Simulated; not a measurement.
Energy landscape near a InPt structure

Method: DFT PBE, scalar-relativistic, plane waves, PAW.

Cutoff 420 eV; k points 15×15×15 on the computed 2-atom cell (Γ-centred); Gaussian smearing, width 0.10 eV; no spin polarisation.

Reference cell:

```
CELL_PARAMETERS angstrom
1.58244 0.91362 4.32863
-1.58244 0.91362 4.32863
0.00000 -1.82725 4.32863
ATOMIC_POSITIONS crystal
In 0.50000 0.50000 0.50000
Pt 0.00000 0.00000 0.00000
```

Each variant moves atoms of this cell by the vectors given, if any (Å), and then applies a symmetric strain (tensor components, Cartesian axes). The reference cell isn't relaxed at this level. Energies are per atom at zero smearing, counted from the lowest variant. Pressure is positive in compression.

1. strain (xx yy zz yz xz xy, %) 3.01 3.01 4.51 0.00 0.00 0.00
2. strain (xx yy zz yz xz xy, %) -0.22 -0.22 8.78 0.00 0.00 0.00
3. strain (xx yy zz yz xz xy, %) 4.91 4.91 -4.09 0.00 0.00 0.00
4. no strain; moves: In1 (-0.268, 0.137, 0.224)
5. strain (xx yy zz yz xz xy, %) -2.07 -2.07 -5.07 0.00 0.00 0.00

| result | ΔE (meV/atom) | P (GPa) | largest force (eV/Å) |
| --- | --- | --- | --- |
| A | 0.0 | -3.48 | 0.00 |
| B | 55.3 | -10.56 | 0.00 |
| C | 67.8 | -9.76 | 0.00 |
| D | 138.1 | 6.20 | 2.27 |
| E | 61.9 | 16.71 | 0.00 |

Problem. Which variant gave which result?

Solution. A is 3, B is 1, C is 2, D is 4, E is 5. The pressure falls as the cell grows: from the smallest volume to the largest the variants are 5, 4, 3, 2, 1.

Spin–orbit coupling is left out, which can shift energies with elements as heavy as these.

Timing: 5 timed runs behind this (PBE single point; inputs of 2 atoms) took 7.7 to 51 s of wall time each (median 8.5 s), on one thread (processor not recorded). The program was a development build.
